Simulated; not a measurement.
**Computed properties of In2Au**

In₂Au:
```xyz
6
Lattice="0.0000 4.1516 4.1516 4.1516 0.0000 4.1516 4.1516 4.1516 0.0000" Properties=species:S:1:pos:R:3 pbc="T T T"
In     5.1895     5.1895     5.1895
In     5.1895     3.1137     3.1137
In     3.1137     5.1895     3.1137
In     3.1137     3.1137     5.1895
Au     2.0758     2.0758     2.0758
Au     0.0000     0.0000     0.0000
```

Space group Fd-3m (No. 227), cubic Laves (MgCu2 type); conventional cell a = b = c = 8.303 Å, α = β = γ = 90.00°.

Method: PBEsol in a plane-wave PAW code. The cell and atoms are relaxed at this level. Other levels are named where they apply.

Cell and energy:

- Volume per atom = 23.85 Å³
- Density = 9.90 g/cm³
- Formation energy from the elements (no fitted shifts) = 364 meV/atom

Electronic structure:

- Electronic character: metallic (no gap)
- Density of states at the Fermi level: 0.43 states/eV per atom (mean over ±0.08 eV)
- Gap with spin–orbit coupling: none (metallic)

Mechanics:

* **Bulk modulus (Birch–Murnaghan fit)**: 50.7 GPa
* **Pressure derivative B′**: 5.6

A made-up cell: these elements were put on the sites of a structure type; neither database checked (COD, Materials Project) lists it. COD files the formula under space group No. 225, so this cell is another polymorph or a model. Whether it is the stable phase at ambient conditions was not checked. Symmetry was held in the PBEsol relaxation; whether a distortion lowers the energy is not shown. The references are the lowest solids computed at this level, not always the standard phases. Spin–orbit coupling is left out wherever it is not named.

Potentials: the earlier of the program's two PAW sets. The files were generated under PBE; for other functionals the program regenerates the frozen cores, and for LDA and PBEsol the local potential too.
